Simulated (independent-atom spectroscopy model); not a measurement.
Simulated: specular X-ray reflectivity by Parratt recursion with Névot-Croce roughness and Henke factors; no beam divergence or background; θ is the grazing angle of incidence, not 2θ. Photon energy 8047.8 eV (λ = 1.5406 Å).

Task: A film of Ni lies on SrTiO₃ (density 5.12 g/cm³, roughness 0.83 nm). What thickness, density and surface roughness give this curve?

(θ (°), log₁₀ R): (0.100, 0.00), (0.150, -0.01), (0.200, -0.01), (0.250, -0.02), (0.300, -0.02), (0.350, -0.09), (0.400, -0.25), (0.450, -0.62), (0.500, -1.32), (0.550, -2.07), (0.600, -1.87), (0.650, -1.80), (0.700, -1.94), (0.750, -2.25), (0.800, -2.73), (0.850, -3.17), (0.900, -3.07), (0.950, -2.93), (1.000, -2.95), (1.050, -3.10), (1.100, -3.40), (1.150, -3.82), (1.200, -4.15), (1.250, -4.07), (1.300, -3.95), (1.350, -3.96), (1.400, -4.09), (1.450, -4.35), (1.500, -4.72), (1.550, -5.06), (1.600, -5.09), (1.650, -4.98), (1.700, -4.98), (1.750, -5.08), (1.800, -5.30), (1.850, -5.63), (1.900, -5.98), (1.950, -6.13), (2.000, -6.07), (2.050, -6.05)

Result: The curve was made with thickness 11.7 nm, density 8.87 g/cm³ and roughness 0.77 nm. In a fit the fringe spacing fixes the thickness, the fringe contrast, and the critical angle where the film's is the higher one, the density, and the decay at high angle the roughness. Three successive clear minima on this grid, from 1.2° to 1.95°, give λ/(2Δsin θ) ≈ 12 nm without a refraction correction.
